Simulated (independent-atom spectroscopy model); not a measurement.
Electron-excited X-ray lines of NaLiZnP₂O₇

Material: NaLiZnP₂O₇, density 2.913 g/cm³ (from a DFT-relaxed cell). Calculated thin-foil intensities (RBEB ionisation, xraylib yields and rates) for an ideal detector. Only a fixed set of main lines is modelled (Kα, Kβ; from Sc Lℓ, Lη, Lα, Lβ1-4,6,15, Lγ1-3; from Gd Mα and Mβ, which are rough), and Siegbahn partners within 80 eV are merged at their weighted mean. Lines under 0.5 % are left out.

Conditions: 200 keV beam, spectrum up to 20 keV.

Peaks as energy (keV) (assignment, relative intensity): 0.525 (O Kα1,2, 100.0), 0.884 (Zn Lℓ, 1.5), 0.907 (Zn Lη, 0.55), 1.012 (Zn Lα1,2, 27.3), 1.035 (Zn Lβ1, 10.6), 1.041 (Na Kα1,2, 19.7), 1.107 (Zn Lβ3,4, 1.4), 2.010 (P Kα1,2, 49.9), 2.136 (P Kβ1,3, 2.2), 8.631 (Zn Kα1,2, 25.6), 9.572 (Zn Kβ1,3, 3.5).

Question: How do the shares of the listed intensity compare with the atomic fractions?

Answer: O: 41.3 % of the intensity, 58.3 % of the atoms; Zn: 29.1 % of the intensity, 8.3 % of the atoms; P: 21.5 % of the intensity, 16.7 % of the atoms; Na: 8.1 % of the intensity, 8.3 % of the atoms. Ionisation cross sections and fluorescence yields differ from line to line. No peak is listed for Li (not excited, outside the range or under the cut).
